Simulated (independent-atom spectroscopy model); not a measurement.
Ion backscattering of Sr₄Ti₃O₁₀

Material: Sr₄Ti₃O₁₀, density 5.041 g/cm³ (from a DFT-relaxed cell). Simulated ion backscattering from a thin film (Rutherford cross sections with L'Ecuyer screening, mean atomic weights, no energy loss or resonances); ideal resolution, and atoms about as light as the ion give no peak.

Conditions: 2 MeV ⁴He ions, scattering angle 170°.

| energy (keV) | assignment | relative intensity | kinematic factor | cross section (b/sr) |
| --- | --- | --- | --- | --- |
| 725 | O | 9.9 | 0.3625 | 0.0741 |
| 1434 | Ti | 25.0 | 0.7170 | 0.626 |
| 1668 | Sr | 100.0 | 0.8340 | 1.88 |
